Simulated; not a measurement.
A starting guess for Cs:

```xyz
1
Lattice="-3.0250 3.0250 3.0250 3.0250 -3.0250 3.0250 3.0250 3.0250 -3.0250" Properties=species:S:1:pos:R:3 pbc="T T T"
Cs     0.0000     0.0000     0.0000
```

Question: What pressure does the unnamed program at the r²SCAN+D4 level (PAW) find here?

Answer: 0.2 GPa.

Question: Cell and atoms are relaxed under the start's symmetry. What changes?

Answer: The volume grows by 10.5 % and the energy changes by -7 meV/atom; space group Im-3m. Structure at the end of this first relaxation, on a coarse k-mesh:
```xyz
1
Lattice="-3.1269 3.1269 3.1269 3.1269 -3.1269 3.1269 3.1269 3.1269 -3.1269" Properties=species:S:1:pos:R:3 pbc="T T T"
Cs     0.0000     0.0000     0.0000
```

Symmetry was held in the r²SCAN+D4 relaxation. The pairwise dispersion correction was not fitted to metals. Spin–orbit coupling is left out wherever it is not named.

Potentials: the later of the program's two PAW sets.
